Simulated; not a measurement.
An input:

Input:
```yaml
crystal:
  lattice:
    - [2.8787220404, 0.0, 0.0]
    - [-1.4393610202, 2.4930464174, 0.0]
    - [0.0, 0.0, 13.0230686927]
  atoms:
    - { symbol: Al, position: [0.3333333333, 0.6666666667, 0.25] }
    - { symbol: Al, position: [0.6666666667, 0.3333333333, 0.75] }
    - { symbol: V, position: [0.3333333333, 0.6666666667, 0.5852565639] }
    - { symbol: V, position: [0.6666666667, 0.3333333333, 0.4147434361] }
    - { symbol: V, position: [0.6666666667, 0.3333333333, 0.0852565639] }
    - { symbol: V, position: [0.3333333333, 0.6666666667, 0.9147434361] }
    - { symbol: C, position: [0.0, 0.0, 0.0] }
    - { symbol: C, position: [0.0, 0.0, 0.5] }
kpoints:
  mp_grid: { grid: [16, 16, 4] }
basis: { xc_grid: 2 }
hamiltonian:
  xc: pbesol
  pseudopotentials: { paw: { folder: ./paw }, kind: paw }
scf:
  occupations: { method: gaussian, width: 0.05 }
relax:
  f_tol: 0.002
  max_steps: 60
  cell: { stress_tol: 0.03 }
output: { eigenvalues: true }
```

How many symmetry operations and irreducible k-points will the run report?

24 operations, 90 of 1024 k-points.

With a cutoff of 420 eV, how many plane waves at Γ?

1831.

It took roughly 50 core-seconds on shared server cores.

Space group P6_3/mmc. The PBEsol relaxation kept the symmetry of its start. No spin polarisation was allowed.

Potentials: the earlier of the program's two PAW sets. The files were generated under PBE; for other functionals the program regenerates the frozen cores, and for LDA and PBEsol the local potential too.

The program is a plane-wave DFT code.
